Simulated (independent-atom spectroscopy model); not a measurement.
# Li₇NbO₆: electron-excited X-ray lines

Material: Li₇NbO₆, density 2.938 g/cm³ (from a DFT-relaxed cell). Line intensities are computed for a thin foil, without absorption or detector efficiency. Only a fixed set of main lines is modelled (Kα, Kβ; from Sc Lℓ, Lη, Lα, Lβ1-4,6,15, Lγ1-3; from Gd Mα and Mβ, which are rough), and Siegbahn partners within 80 eV are merged at their weighted mean. Lines under 0.5 % are left out.

Input settings:

```yaml
task: "edx"
elements: ["Li", "Nb", "O"]
counts: [7, 1, 6]
density: 2.938   # g/cm^3
beam_energy: 200.0   # keV
range_end: 10   # keV
```

Conditions: 200 keV beam, spectrum up to 10 keV.

```csv
energy (keV),assignment,relative intensity
0.525,"O Kα1,2",100.0
1.902,Nb Lℓ,1.4
2.166,"Nb Lα1,2",35.3
2.257,Nb Lβ1,12.7
2.329,"Nb Lβ3,4",2.9
2.367,"Nb Lβ2,15",0.86
```

Q: How do the shares of the listed intensity compare with the atomic fractions?

A: O: 65.3 % of the intensity, 42.9 % of the atoms; Nb: 34.7 % of the intensity, 7.1 % of the atoms. Ionisation cross sections and fluorescence yields differ from line to line. No peak is listed for Li (not excited, outside the range or under the cut).
